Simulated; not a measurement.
AlBW:
```xyz
6
Lattice="1.6001 -6.9594 0.0000 1.6001 6.9594 0.0000 0.0000 0.0000 3.1067" Properties=species:S:1:pos:R:3 pbc="T T T"
W      1.6001     5.7032     2.3300
W      1.6001    -5.7032     0.7767
Al     1.6001    -2.7828     0.7767
Al     1.6001     2.7828     2.3300
B      1.6001    -0.4800     0.7767
B      1.6001     0.4800     2.3300
```

Relaxed with r²SCAN. Special points in fractions of this cell's reciprocal vectors: Γ (0.000, 0.000, 0.000); Y (-0.500, 0.500, 0.000); C0 (-0.263, 0.737, 0.000); Σ0 (0.263, 0.263, 0.000); Z (0.000, 0.000, 0.500); A0 (0.263, 0.263, 0.500); E0 (-0.263, 0.737, 0.500); T (-0.500, 0.500, 0.500); S (0.000, 0.500, 0.000); R (0.000, 0.500, 0.500).

**Question.** List the band energies nearest the Fermi level at these points for DFT-r²SCAN with PAW potentials.

**Answer.** In eV from the Fermi level; about four levels below and three above (degenerate sets whole), none deeper than 8.9 eV; points with the same levels are listed once.

| k | below | above |
|---|---|---|
| Γ | -4.80 -4.27 -3.30 -0.72 | 0.06 0.31 1.02 |
| Y | -4.87 -4.56 -4.38 -2.74 | 0.06 0.29 0.32 |
| C0 | -2.85 -2.11 -1.90 -1.22 | 1.24 1.40 1.88 |
| Z | -3.81 -3.81 -0.17 -0.17 | 0.38 0.38 2.68 2.68 |
| A0 | -2.63 -2.63 -2.26 -2.26 | 2.60 2.60 2.73 2.73 |
| T | -4.19 -4.19 -0.34 -0.34 | 0.18 0.18 2.29 2.29 |
| S | -2.67 -2.12 -1.89 -1.23 | 1.17 1.43 1.54 |
| R | -2.57 -2.57 -2.28 -2.28 | 2.48 2.48 2.73 2.73 |

Space group Cmcm. The workflow started from an entry of the Crystallography Open Database (COD, 293 K). Its standing as an ambient phase is unchecked. The cell was relaxed with r²SCAN under the symmetry of its start; its stability against distortions is not shown here. The run is not spin-polarised. Scalar-relativistic: spin–orbit coupling is off unless named, which matters more the heavier the elements.

Potentials: the later of the program's two PAW sets.
